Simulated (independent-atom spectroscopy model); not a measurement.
NaZr₂CoF₁₁: ion backscattering

Material: NaZr₂CoF₁₁, density 3.748 g/cm³ (from a cell in the Crystallography Open Database). Calculated for a thin film: kinematic factor at the mean atomic weight, Rutherford cross section in the laboratory frame with L'Ecuyer screening, area = atoms × cross section. Energy loss, isotope splitting and nuclear resonances are left out, resolution is ideal, and atoms about as light as the ion give no peak.

Input settings:

```yaml
task: "rbs"
elements: ["Na", "Zr", "Co", "F"]
counts: [1, 2, 1, 11]
density: 3.748   # g/cm^3
ion: "He"
ion_energy: 2.0   # MeV
scattering_angle: 150   # deg
```

Conditions: 2 MeV ⁴He ions, scattering angle 150°.

```
energy (keV)  assignment  relative intensity  kinematic factor  cross section (b/sr)
         900           F                26.0            0.4498                 0.111
        1037          Na                 3.6            0.5185                 0.170
        1552          Co                22.7            0.7758                  1.07
        1698          Zr               100.0            0.8489                  2.36
```
